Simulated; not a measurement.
hypothetical Ga$_{2}$O$_{3}$ (space group Cc)

```yaml
crystal:
  lattice:
    - [4.77445, -2.93898, 0.00000]
    - [4.77445, 2.93898, 0.00000]
    - [-2.21849, 0.00000, 4.75546]
  atoms:
    - { symbol: Ga, position: [0.94842, 0.20089, 0.47606] }
    - { symbol: Ga, position: [0.20089, 0.94842, 0.97606] }
    - { symbol: Ga, position: [0.63128, 0.83637, 0.57423] }
    - { symbol: Ga, position: [0.83637, 0.63128, 0.07423] }
    - { symbol: O, position: [0.03709, 0.28286, 0.87092] }
    - { symbol: O, position: [0.28286, 0.03709, 0.37092] }
    - { symbol: O, position: [0.93187, 0.81459, 0.89343] }
    - { symbol: O, position: [0.81459, 0.93187, 0.39343] }
    - { symbol: O, position: [0.49189, 0.74171, 0.81039] }
    - { symbol: O, position: [0.74171, 0.49189, 0.31039] }
```

E(V) scan at fixed shape, V₀ the volume above. The atoms relax within the cell's symmetry.

Method: PBEsol (plane waves to 420 eV, PAW, scalar-relativistic). k mesh 7×7×7 (Γ-centred), Fermi-Dirac smearing 0.05 eV. Energies are smeared free energies. With the shape held, the modulus is that of even scaling; a crystal free to change shape is softer. Ga2O3 was placed on the given prototype; in this space group it isn't among the measured cells at hand, so it is a hypothetical phase, unless it forms under other conditions; the measured ambient cells at hand have space group No. 12 or 33 or 167. Ga2O3 was relaxed with its symmetry unable to fall. ΔE is measured from the relaxed starting cell.

```tsv
V (Å³/atom)	ΔE (meV/atom)
12.545	14.9
12.705	9.6
12.865	5.4
13.025	2.4
13.186	0.6
13.346	0.0
13.506	0.6
13.666	2.4
13.826	5.3
13.986	9.3
14.147	14.4
```

What is the fitted pressure derivative B₀′?

-0.3.

What bulk modulus at fixed cell shape B₀ follows from a third-order Birch-Murnaghan fit?

98.3 GPa.

(A scan under strain: stresses follow from slopes of the energy per volume, elastic moduli from its curvatures.)
